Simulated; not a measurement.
Q: RbCeSe$_{2}$ in space group R-3m (No. 166; Rb on 3a, Ce on 3b, Se on 6c) is relaxed with PBE in a plane-wave PAW code. What lattice parameters of the conventional cell result?

A: a = 4.429 Å, c = 23.949 Å.

Q: Give the free coordinates with the occupied sites.

A: In one choice of origin and axes:

```
atom  site  symmetry       x       y       z
----  ----  --------  ------  ------  ------
Rb      3a       -3m  0.0000  0.0000  0.0000
Ce      3b       -3m  0.0000  0.0000  0.5000
Se      6c        3m  0.0000  0.0000  0.2331
```

Q: Is it a metal or does it have a gap at this level?

A: A gap of 0.24 eV.

The first step of the workflow began from a Materials Project structure, measured or hypothetical; the Crystallography Open Database files this formula in space group No. 166, but the cells were not matched. Whether it is the stable phase at ambient conditions was not checked. Symmetry was held in the PBE relaxation; its stability against distortions is not shown here. The final state is ferromagnetic, chosen from 4 collinear starts compared on coarse meshes (ties went to the first, and starts can fall back to one state), not a proven ground state. The 4f shell is in the valence, and the state reached may lie above the lowest one. No Hubbard U is applied. Scalar-relativistic: spin–orbit coupling is off unless named, which matters more the heavier the elements.

Potentials: the later of the program's two PAW sets.
